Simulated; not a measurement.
Relaxed-ion elastic tensor of Ga₂O₃ (corundum, space group No. 167) in GPa (Voigt order), PBEsol in a plane-wave PAW code; density 6.41 g/cm³, 9.71 Å³ per atom.

```csv
,1,2,3,4,5,6
1,383,176,130,16.5,0.0,0.0
2,176,383,130,-16.5,0.0,0.0
3,130,130,345,0.0,0.0,0.0
4,16.5,-16.5,0.0,81.8,0.0,0.0
5,0.0,0.0,0.0,0.0,81.8,16.5
6,0.0,0.0,0.0,0.0,16.5,104
```

Is the crystal mechanically stable?

Yes: the smallest eigenvalue of C is 72.9 GPa.

Work out the Voigt, Reuss and Hill averages.

K_V = 221, K_R = 218, K_H = 220; G_V = 98.4, G_R = 93.4, G_H = 95.9 GPa.

Give Young's modulus, Poisson's ratio, Pugh's ratio and the universal anisotropy index.

E = 9KG/(3K + G) = 251 GPa; ν = 0.31; K/G = 2.29 (ductile by the Pugh limit of 1.75); A_U = 5G_V/G_R + K_V/K_R − 6 = 0.28.

Estimate the sound speeds and the Debye temperature.

v_l = √((K + 4G/3)/ρ) = 7360 m/s, v_t = √(G/ρ) = 3870 m/s, mean 4320 m/s; Θ = (h/k)(3n/4πV)^(1/3) v_m = 604 K.

How much does each axis shrink under pressure?

Linear compressibilities β_i = Σ_j S_ij (j = 1 to 3): x 1.3, y 1.3, z 1.9 per TPa.

Space group R-3c (corundum). The PBEsol relaxation kept the symmetry of its start.

Potentials: the earlier of the program's two PAW sets. The files were generated under PBE; for other functionals the program regenerates the frozen cores, and for LDA and PBEsol the local potential too.
